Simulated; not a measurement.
Cr2N:
```cif
data_Cr2N
_chemical_formula_sum 'N1 Cr2'
_space_group_name_H-M_alt 'P-3m1'
_space_group_IT_number 164
_space_group_name_Hall '-P 3 2"'
_cell_length_a 2.80260
_cell_length_b 2.80260
_cell_length_c 4.17542
_cell_angle_alpha 90.000
_cell_angle_beta 90.000
_cell_angle_gamma 120.000
loop_
_atom_site_label
_atom_site_type_symbol
_atom_site_symmetry_multiplicity
_atom_site_Wyckoff_symbol
_atom_site_fract_x
_atom_site_fract_y
_atom_site_fract_z
_atom_site_occupancy
N1 N 1 a 0.00000 0.00000 0.00000 1
Cr1 Cr 2 d 0.33333 0.66667 0.24669 1
```

Relaxed with PBEsol.

Q: Decompose the optical modes at the zone centre into irreducible representations, and say which are infrared and Raman allowed.

A: Point group -3m: Γ_opt = A1g + A2u + Eg + Eu. Infrared: A2u, Eu. Raman: A1g, Eg.

Q: Assign frequencies (DFPT, PBEsol in a plane-wave PAW code).

A: Eg 204, A1g 355, A2u 559, Eu 591 cm⁻¹.

The cell is a constructed one: a structure type filled with these elements; neither database checked (COD, Materials Project) lists it. COD files the formula under space group No. 162, so this cell is another polymorph or a model. Its standing as an ambient phase is unchecked. Symmetry was held in the PBEsol relaxation; of distortions, only those at the zone centre were tested. The workflow began spin-polarised and lost its moments. As this level gives no gap, phonon frequencies hold no LO–TO term and depend on the k-mesh and smearing (Fermi–Dirac, 0.1 eV here).

Potentials: the earlier of the program's two PAW sets. The files were generated under PBE; for other functionals the program regenerates the frozen cores, and for LDA and PBEsol the local potential too.
